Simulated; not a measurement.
According to plane-wave PAW PBE, HfSiO4 in the tetragonal phase (I4_1/amd; Hf on 4a, Si on 4b, O on 16h) relaxes to a = 6.647 Å, c = 6.015 Å. Si has 4 nearest neighbours from 1.64 Å (tetrahedral). Its formation energy from the elements is -3.12 eV/atom, with no fitted shifts.

It is gapped at this level: 5.31 eV (indirect). Gap from PBE with spin–orbit coupling: 5.30 eV. Electrons at the band edge weigh 1.3, 6.8, 21 mₑ (principal values). The hole mass is 1.7, 1.7, 9.5 mₑ (principal values).

The bulk modulus is 207 GPa.

The PBE relaxation kept the symmetry of its start. The run is not spin-polarised. The references are the lowest solids computed at this level, not always the standard phases (solids in place of the gases). Scalar-relativistic: spin–orbit coupling is off unless named, which matters more the heavier the elements.

Potentials: the earlier of the program's two PAW sets.
